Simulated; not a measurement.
A run. Input:

Input:
```yaml
crystal:
  lattice:
    - [4.5345952099, 0.0, 0.0]
    - [0.0, 4.5345952099, 0.0]
    - [0.0, 0.0, 4.5345952099]
  atoms:
    - { symbol: Na, position: [0.0, 0.5, 0.5] }
    - { symbol: Na, position: [0.5, 0.0, 0.5] }
    - { symbol: Na, position: [0.5, 0.5, 0.0] }
    - { symbol: Br, position: [0.0, 0.0, 0.0] }
    - { symbol: O, position: [0.5, 0.5, 0.5] }
kpoints:
  mp_grid: { grid: [6, 6, 6] }
hamiltonian:
  xc: r2scan
  pseudopotentials: { kind: paw }
scf:
  occupations: { method: gaussian, width: 0.01 }
relax:
  f_tol: 0.01
  max_steps: 60
  cell: { stress_tol: 0.015 }
output: { eigenvalues: true }
```

Output (shortened):

```
Pseudopotential: Na, paw, valence charge 9
Pseudopotential: Br, paw, valence charge 7
Pseudopotential: O, paw, valence charge 6
Functional definition: r2SCAN
Crystal: 5 atoms, lattice volume = 93.243 Å³
Basis set: ecut = 500 eV, 2373 PW (Γ), exchange–correlation on 144×144×144 points (64 copies of the dense FFT grid, shifted against one another)
Bands: 25, of which v1, the nominal top of the filled ones, is band 20 counted from 1 (19 counted from 0)
Symmetry: 48 space group operations
Space group: Pm-3m (ITA 221), of the structure as read, at distance tolerance 4.5e-5 Å
k-points: 20 of 216
SCF iter   1: F=—  HF=-7832.453300 eV  |F-HF|=—  |Δ(HF+E_count)|=         —  Δρ=9.70e-3  dr2=9.51e-2  dr2_τ=5.56e-2  ethr=1.77e-3  ⟨swp⟩=6.6  Hψ=2447  notcnv=0
preconditioner: auto → Resta (q_TF=auto, 2.369 Å⁻¹)
SCF iter   2: F=—  HF=-7832.480209 eV  |F-HF|=—  |Δ(HF+E_count)|=   2.69e-2  Δρ=4.57e-3  dr2=1.02e-2  dr2_τ=3.58e-3  ethr=2.38e-4  ⟨swp⟩=3.5  Hψ=1151  notcnv=0  defer=20
SCF iter   3: F=—  HF=-7832.478997 eV  |F-HF|=—  |Δ(HF+E_count)|=   1.21e-3  Δρ=1.58e-3  dr2=3.62e-3  dr2_τ=2.29e-4  ethr=2.56e-5  ⟨swp⟩=2.0  Hψ=720  notcnv=0  defer=20
SCF iter   4: F=—  HF=-7832.478364 eV  |F-HF|=—  |Δ(HF+E_count)|=   6.34e-4  Δρ=7.38e-4  dr2=3.88e-4  dr2_τ=4.41e-5  ethr=9.05e-6  ⟨swp⟩=2.2  Hψ=620  notcnv=0  defer=20
SCF iter   5: F=—  HF=-7832.478384 eV  |F-HF|=—  |Δ(HF+E_count)|=   2.06e-5  Δρ=1.48e-4  dr2=1.80e-5  dr2_τ=1.12e-6  ethr=9.69e-7  ⟨swp⟩=2.0  Hψ=713  notcnv=0  defer=20
SCF iter   6: F=—  HF=-7832.478399 eV  |F-HF|=—  |Δ(HF+E_count)|=   1.52e-5  Δρ=2.07e-5  dr2=5.26e-7  dr2_τ=2.87e-8  ethr=4.51e-8  ⟨swp⟩=2.0  Hψ=638  notcnv=0  defer=20
SCF iter   7: F=-7832.478400 eV  HF=-7832.478400 eV  |F-HF|=1.37e-8  |Δ(HF+E_count)|=   3.08e-7  Δρ=3.76e-6  dr2=1.12e-8  dr2_τ=1.13e-9  ethr=2.50e-10  ⟨swp⟩=9.3  Hψ=2113  notcnv=0
SCF 1 converged in 7 iterations: F = -7832.478400 eV  dr2 = 1.12e-8
relax step   1: F+E_penalty+E_count = -7832.47839978 eV  Δ(F+E_penalty+E_count) = +0.000e0 eV  max|allowed force component| = 0.0 eV/Å  Δτ_max = 0.0000 Å  P = +0.029 GPa  Ω = 93.243 Å³  (7 SCF iters, dr2 threshold 1.00e-7 eV, accepted)
Crystal: 5 atoms, lattice volume = 93.284 Å³
iter 1 solved again at ethr=5.52e-9 eV; its pass at ethr=3.10e-3 eV (dr2=2.21e-6 eV) is discarded
SCF iter   1: F=—  HF=-7832.478394 eV  |F-HF|=—  |Δ(HF+E_count)|=         —  Δρ=3.66e-5  dr2=2.09e-6  dr2_τ=2.38e-6  ethr=5.52e-9  ⟨swp⟩=2.0  Hψ=2438  notcnv=0
preconditioner: auto → Resta (q_TF=auto, 2.369 Å⁻¹)
SCF iter   2: F=—  HF=-7832.478398 eV  |F-HF|=—  |Δ(HF+E_count)|=   4.15e-6  Δρ=2.56e-5  dr2=5.17e-7  dr2_τ=1.14e-7  ethr=5.22e-9  ⟨swp⟩=2.0  Hψ=654  notcnv=0
SCF iter   3: F=—  HF=-7832.478398 eV  |F-HF|=—  |Δ(HF+E_count)|=   1.01e-7  Δρ=7.73e-6  dr2=1.22e-7  dr2_τ=6.87e-9  ethr=1.29e-9  ⟨swp⟩=2.0  Hψ=653  notcnv=0
SCF iter   4: F=—  HF=-7832.478398 eV  |F-HF|=—  |Δ(HF+E_count)|=   3.87e-8  Δρ=2.60e-6  dr2=1.29e-8  dr2_τ=1.94e-10  ethr=3.05e-10  ⟨swp⟩=2.2  Hψ=624  notcnv=0
SCF iter   5: F=-7832.478398 eV  HF=-7832.478398 eV  |F-HF|=1.79e-10  |Δ(HF+E_count)|=   1.64e-9  Δρ=7.51e-7  dr2=4.72e-10  dr2_τ=3.81e-11  ethr=5.27e-12  ⟨swp⟩=3.0  Hψ=1984  notcnv=0
SCF 2 converged in 5 iterations: F = -7832.478398 eV  dr2 = 4.72e-10
relax step   2: F+E_penalty+E_count = -7832.47839818 eV  Δ(F+E_penalty+E_count) = +1.608e-6 eV  max|allowed force component| = 0.0 eV/Å  Δτ_max = 0.0000 Å  P = +0.013 GPa  Ω = 93.284 Å³  energy of the carried Pulay correction = -6.982e-6 eV  (5 SCF iters, dr2 …
Crystal: 5 atoms, lattice volume = 93.284 Å³
iter 1 solved again at ethr=1.27e-8 eV; its pass at ethr=3.10e-3 eV (dr2=5.08e-6 eV) is discarded
SCF iter   1: F=—  HF=-7832.478410 eV  |F-HF|=—  |Δ(HF+E_count)|=         —  Δρ=1.47e-6  dr2=6.38e-10  dr2_τ=6.02e-10  ethr=1.27e-8  ⟨swp⟩=4.2  Hψ=3966  notcnv=0
preconditioner: auto → Resta (q_TF=auto, 2.369 Å⁻¹)
SCF iter   2: F=—  HF=-7832.478412 eV  |F-HF|=—  |Δ(HF+E_count)|=   2.42e-6  Δρ=7.49e-7  dr2=2.05e-10  dr2_τ=6.60e-11  ethr=1.60e-12  ⟨swp⟩=3.4  Hψ=1082  notcnv=0
SCF iter   3: F=—  HF=-7832.478412 eV  |F-HF|=—  |Δ(HF+E_count)|=  9.73e-11  Δρ=3.83e-7  dr2=6.49e-11  dr2_τ=1.68e-11  ethr=1.00e-12  ⟨swp⟩=2.0  Hψ=564  notcnv=0
SCF iter   4: F=—  HF=-7832.478412 eV  |F-HF|=—  |Δ(HF+E_count)|=  4.82e-11  Δρ=7.85e-8  dr2=6.54e-12  dr2_τ=1.10e-12  ethr=1.00e-12  ⟨swp⟩=1.0  Hψ=500  notcnv=0
SCF iter   5: F=-7832.478412 eV  HF=-7832.478412 eV  |F-HF|=2.73e-12  |Δ(HF+E_count)|=  1.82e-12  Δρ=1.81e-8  dr2=2.71e-13  dr2_τ=1.72e-13  ethr=1.00e-12  ⟨swp⟩=5.0  Hψ=1928  notcnv=0
SCF 3 converged in 5 iterations: F = -7832.478412 eV  dr2 = 2.71e-13
relax step   3: F+E_penalty+E_count = -7832.47841204 eV  Δ(F+E_penalty+E_count) = -1.387e-5 eV  max|allowed force component| = 0.0 eV/Å  Δτ_max = 0.0000 Å  P = +0.013 GPa  Ω = 93.284 Å³  stress off target by 1.30e-2 GPa  SCF on the basis re-selected at this …
basis re-selected at this cell: Δ(F+E_penalty+E_count) = -1.387e-5 eV, ΔP = +0.000 GPa vs the last step
the relaxation is at rest under the 48 symmetry operations that the run kept from its start: a minimum is not shown …
SCF converged after 5 iterations
Stability not checked: this state was not tested for a lower state beside it, because too few of the mixer's solves of this state at the end of the SCF gave a …
Free energy (F): -7832.478412 eV
Harris-Foulkes:  -7832.478412 eV  (|F-HF|=2.73e-12)
Internal energy: -7832.478412 eV  (E = F + TS)
E sigma→0 (E₀):  -7832.478412 eV
Fermi energy:    4.744883 eV
--- Per-component energies (eV) ---
  E_band       = -674.394042
  E_kinetic    = 674.989368
  E_local      = -4492.953817  (includes V_loc(G=0)·N_el)
  E_nonlocal   = 465.585909
  E_hartree    = 1622.620017
  E_xc         = -437.117273
  E_vxc        = -390.012379  (∫ρ·V_xc dr)
  E_paw        = -3232.653943  (= ΣΔE_a)
  E_vpaw       = -205.042696  (= ΣTr[D̂ρ^β])
  E_aug_tail   = 0.000983  (compensation charges beyond the density's cutoff)
  E_vtau       = 27.798541  (kinetic-family band-sum trace: ∫τ·v_τ [+ j·A + Jᵃ·Aᵃ] dr)
  E_ewald      = -2432.680721
  E_core_change = -0.268936  (= ΣΔE_core)
  E_smearing   =  0.000000  (= −TS)
  E_closure    =  0.000000  (closes the sum)
  Σ components = -7832.478412   (vs F -7832.478412, Δ=0.00e0)
  [band-id]    e_kinetic+e_local+e_nonlocal+2·e_hartree+e_vxc+e_vpaw+e_augmentation_tail+e_vtau = -674.394056   (vs E_band -674.394042, Δ=-1.44e-5)
--- Forces (eV/Å), atoms counted from 1 ---
  atom   1  Na     0.00000000     0.00000000     0.00000000
  atom   2  Na     0.00000000     0.00000000     0.00000000
  atom   3  Na     0.00000000     0.00000000     0.00000000
  atom   4  Br     0.00000000     0.00000000     0.00000000
  atom   5  O      0.00000000     0.00000000     0.00000000
  max |Σ_I F_I| component: 0.0 eV/Å
--- Stress (GPa, compression-positive) ---
        0.012963       0.000000       0.000000
        0.000000       0.012963       0.000000
        0.000000       0.000000       0.012963
  P = ⅓ Tr σ = 0.0130 GPa (0.130 kbar)
--- Band table (eV; the first three rows and the last of 20) ---
  k-point 0: bands = ["-49.1341", "-49.1197", "-49.1197", "-19.6547", "-19.6547", "-19.6547", "-19.6234", "-19.6234", "-19.6234", "-19.3885", "-19.3885", "-19.3885", "-12.1233", "-11.7756", "0.4788", "0.4788", "0.4788", "3.4381", "3.4381", "3.4381", "6.0516", …
  k-point 1: bands = ["-49.1332", "-49.1206", "-49.1197", "-19.6536", "-19.6519", "-19.6519", "-19.6247", "-19.6247", "-19.6239", "-19.3983", "-19.3898", "-19.3898", "-12.0815", "-11.7788", "0.2571", "0.5052", "0.5052", "3.2092", "3.3999", "3.3999", "6.5855", …
  k-point 2: bands = ["-49.1310", "-49.1227", "-49.1197", "-19.6510", "-19.6449", "-19.6449", "-19.6285", "-19.6285", "-19.6250", "-19.4183", "-19.3924", "-19.3924", "-11.9808", "-11.8018", "-0.1326", "0.5603", "0.5603", "2.8635", "3.3204", "3.3204", …
  k-point 19: bands = ["-49.1244", "-49.1244", "-49.1244", "-19.6803", "-19.6803", "-19.6803", "-19.5914", "-19.5903", "-19.5903", "-19.5903", "-19.3433", "-19.3433", "-11.7757", "-11.6989", "-0.0186", "-0.0186", "-0.0186", "2.7808", "2.7808", "2.7808", …
--- Relaxed structure (2 steps of the walk, 2 accepted, 1 SCFs on fresh bases) ---
  F+E_penalty+E_count = -7832.47841204 eV   max|allowed force component| = 0.0 eV/Å   (the final SCF, on the basis selected at the relaxed cell)
  cell:  # Å, volume = 93.2839 Å³
    - [4.535260917184846, 0.0, 0.0]
    - [0.0, 4.535260917184846, 0.0]
    - [0.0, 0.0, 4.535260917184846]
  atoms:
    - { symbol: Na, position: [0.0, 0.5, 0.5] }
    - { symbol: Na, position: [0.5, 0.0, 0.5] }
    - { symbol: Na, position: [0.5, 0.5, 0.0] }
    - { symbol: Br, position: [0.0, 0.0, 6.912748452936098e-40] }
    - { symbol: O, position: [0.5, 0.5, 0.5] }
```

Cost: about 20 core-seconds (a rough figure) on shared cores.

The first step of the workflow began from a Materials Project structure, measured or hypothetical; the Crystallography Open Database copy checked does not list it. Its standing as an ambient phase is unchecked. The cell was relaxed with r²SCAN under the symmetry of its start; whether a distortion lowers the energy is not shown. Spin–orbit coupling is left out wherever it is not named.

Potentials: the later of the program's two PAW sets.

The program is a plane-wave DFT code.
